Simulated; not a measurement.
CsAu:
```xyz
2
Lattice="4.2741 0.0000 0.0000 0.0000 4.2741 0.0000 0.0000 0.0000 4.2741" Properties=species:S:1:pos:R:3 pbc="T T T"
Cs     0.0000     0.0000     0.0000
Au     2.1371     2.1371     2.1371
```

Relaxed with r²SCAN. Independent-particle spectrum: no excitons, no local fields, no scissors shift; 0.1 eV broadening; ε₁ of the summed bands alone.

Tabulate the dielectric function from DFT-r²SCAN with PAW potentials.



```
E (eV)  ε₁ xx  ε₂ xx
------  -----  -----
0.0      5.68   0.00
0.3      5.71   0.00
0.6      5.80   0.00
0.9      5.95   0.00
1.2      6.20   0.00
1.5      6.60   0.00
1.8      7.43   0.05
2.1      8.35   1.01
2.4      8.70   2.87
2.7      8.04   3.90
3.0      7.63   4.67
3.3      7.43   5.58
3.6      6.97   7.86
3.9      4.18   8.48
4.2      1.25   9.03
4.5      0.29   5.78
4.8      0.62   5.48
5.1     -0.47   5.23
5.4     -0.84   3.52
5.7     -0.19   2.49
6.0      0.50   2.31
6.3      1.04   2.48
6.6      0.46   3.10
6.9      0.49   2.88
7.2      0.34   2.47
7.5      0.19   2.62
7.8     -0.59   2.08
8.1     -0.27   1.22
8.4     -0.01   0.79
8.7      0.57   0.60
9.0      0.82   0.69
9.3      1.01   0.63
9.6      1.32   0.55
9.9      1.58   0.73
10.2     1.71   0.88
10.5     1.82   1.10
10.8     1.98   1.08
11.1     2.19   1.61
11.4     1.49   2.10
11.7     1.34   1.59
12.0     1.41   1.32
```

From ε at 2.1 eV (xx: 8.35 + 1.01i), find n, k, the normal reflectivity and the absorption coefficient.

n = 2.89, k = 0.174, R = 24 %, α = 2kE/ħc = 37000 cm⁻¹.

With all bands, ε∞ without local fields is 5.88.

Space group Pm-3m (CsCl type). The workflow started from a Materials Project entry (that database holds measured and hypothetical structures alike); the Crystallography Open Database files this formula in space group No. 221, but the cells were not matched. Whether it is the stable phase at ambient conditions was not checked. Symmetry was held in the r²SCAN relaxation; whether a distortion lowers the energy is not shown. Scalar-relativistic: spin–orbit coupling is off unless named, which matters more the heavier the elements.

Potentials: the later of the program's two PAW sets.
